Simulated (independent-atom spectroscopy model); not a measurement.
X-ray reflectivity of AlN / GaN / TiO₂ / Sc / InP

Model calculation of the specular X-ray reflectivity by Parratt recursion with Névot-Croce roughness and Henke factors; no beam divergence or background; θ is the grazing angle of incidence, not 2θ. Photon energy 10000 eV; layers from the top.

```
layer  density (g/cm³)  thickness (nm)  roughness of its top (nm)
  AlN             2.96            1.74                       0.58
  GaN             5.64            4.73                       0.58
 TiO₂             4.08            14.2                       0.47
   Sc             2.94            25.9                       0.72
  InP             4.81       substrate                       0.85
```

```csv
θ (°),log₁₀ R
0.07,0.00
0.09,-0.01
0.11,-0.01
0.13,-0.01
0.15,-0.01
0.17,-0.01
0.19,-0.02
0.21,-0.09
0.23,-0.09
0.25,-0.44
0.27,-0.59
0.29,-1.52
0.31,-1.02
0.33,-1.19
0.35,-1.42
0.37,-1.31
0.39,-1.56
0.41,-2.25
0.43,-2.12
0.45,-2.07
0.47,-2.44
0.49,-2.36
0.51,-2.21
0.53,-2.46
0.55,-3.21
0.57,-3.28
0.59,-3.25
0.61,-4.11
0.63,-3.46
0.65,-3.11
0.67,-3.32
0.69,-4.13
0.71,-4.01
0.73,-3.94
0.75,-4.92
0.77,-3.99
0.79,-3.57
0.81,-3.65
0.83,-4.05
0.85,-4.10
0.87,-3.99
0.89,-4.34
0.91,-5.55
0.93,-4.50
0.95,-4.28
0.97,-4.55
0.99,-4.87
1.01,-4.66
1.03,-4.68
1.05,-5.07
```

The reflectivity stays below one half from 0.25° on. Away from its ends the grid shows 11 minima deeper than 0.02 in log₁₀ R, and log₁₀ R is -5.1 at 1.05°. Above the critical angle this step would barely resolve the fastest fringes.
